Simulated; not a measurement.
Consider the following.

Te₂Pt:
```cif
data_PtTe2
_chemical_formula_sum 'Pt1 Te2'
_space_group_name_H-M_alt 'P 1'
_space_group_IT_number 1
_cell_length_a 6.16317
_cell_length_b 6.16317
_cell_length_c 6.16317
_cell_angle_alpha 37.480
_cell_angle_beta 37.480
_cell_angle_gamma 37.480
loop_
_space_group_symop_operation_xyz
  'x, y, z'
loop_
_atom_site_label
_atom_site_type_symbol
_atom_site_fract_x
_atom_site_fract_y
_atom_site_fract_z
_atom_site_occupancy
Pt1 Pt 0.00000 0.00000 0.00000 1
Te1 Te 0.25051 0.25051 0.25051 1
Te2 Te 0.74949 0.74949 0.74949 1
```

This is the PBE+D3(BJ)-relaxed structure.

All from the unnamed program at the PBE+D3(BJ) level (PAW), unless another level is named. Estimate the electronic character.

metallic (no gap).

And the density of states at the Fermi level?

0.30 states/eV per atom (mean over ±0.08 eV).

Give the formation energy from the elements (no fitted shifts).

-0.32 eV/atom.

Space group R-3m. The cell is a constructed one: a structure type filled with these elements; neither database checked (COD, Materials Project) lists it. COD files the formula under space group No. 164. Whether it is the stable phase at ambient conditions was not checked. The PBE+D3(BJ) relaxation kept the symmetry of its start; its stability against distortions is not shown here. The run is not spin-polarised. The references are the lowest solids computed at this level, not always the standard phases. Spin–orbit coupling is left out wherever it is not named.

Potentials: the later of the program's two PAW sets.
